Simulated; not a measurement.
Rb2P3, in the lowest among the structures calculated here: Fmmm (No. 69), oF40; a = 9.027 Å, b = 9.679 Å, c = 14.723 Å, α = β = γ = 90.00°; Rb 8f (0.250, 0.250, 0.250); Rb 8h (0.000, 0.220, 0.000); P 8i (0.000, 0.000, 0.353); P 16n (0.294, 0.000, 0.073). Calculation: r2SCAN (plane waves to 500 eV, PAW, scalar-relativistic). Element references, the lowest calculated here: P (Cmce), Rb (I4/mmm, not the ambient form).

What formation energy of this Fmmm form of Rb2P3 from the elements does r2SCAN give?

-0.57 eV/atom.

Static energies, no anion corrections, no zero-point energy. Values are rounded to 0.01 eV/atom. The compounds carry no spin polarisation.
